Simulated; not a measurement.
A starting guess for C:

```xyz
8
Lattice="-2.4350 2.4350 2.4350 2.4350 -2.4350 2.4350 2.4350 2.4350 -2.4350" Properties=species:S:1:pos:R:3 pbc="T T T"
C      0.7841     0.7841     0.7841
C      1.6509     1.6509    -1.6509
C      1.6509    -1.6509     1.6509
C     -1.6509     1.6509     1.6509
C      0.7841     0.7841    -0.7841
C      1.6509     1.6509     1.6509
C      0.7841    -0.7841     0.7841
C     -0.7841     0.7841     0.7841
```

Problem. What pressure and largest force component does PBEsol in a plane-wave PAW code find here?

Solution. -1.4 GPa and 0.65 eV/Å.

Problem. Cell and atoms are relaxed under the start's symmetry. What changes?

Solution. The volume shrinks by 1.0 % and the energy changes by -8 meV/atom; space group Im-3m. Structure at the end of this first relaxation, on a coarse k-mesh:
```xyz
8
Lattice="-2.4265 2.4265 2.4265 2.4265 -2.4265 2.4265 2.4265 2.4265 -2.4265" Properties=species:S:1:pos:R:3 pbc="T T T"
C      0.7894     0.7894     0.7894
C      1.6372     1.6372    -1.6372
C      1.6372    -1.6372     1.6372
C     -1.6372     1.6372     1.6372
C      0.7894     0.7894    -0.7894
C      1.6372     1.6372     1.6372
C      0.7894    -0.7894     0.7894
C     -0.7894     0.7894     0.7894
```

The start of the workflow was typed in or built on a structure type; neither database checked (COD, Materials Project) lists it. It is not the phase usual at ambient conditions (space group No. 194, 227). The cell was relaxed with PBEsol under the symmetry of its start; whether a distortion lowers the energy is not shown.

Potentials: the earlier of the program's two PAW sets. The files were generated under PBE; for other functionals the program regenerates the frozen cores, and for LDA and PBEsol the local potential too.
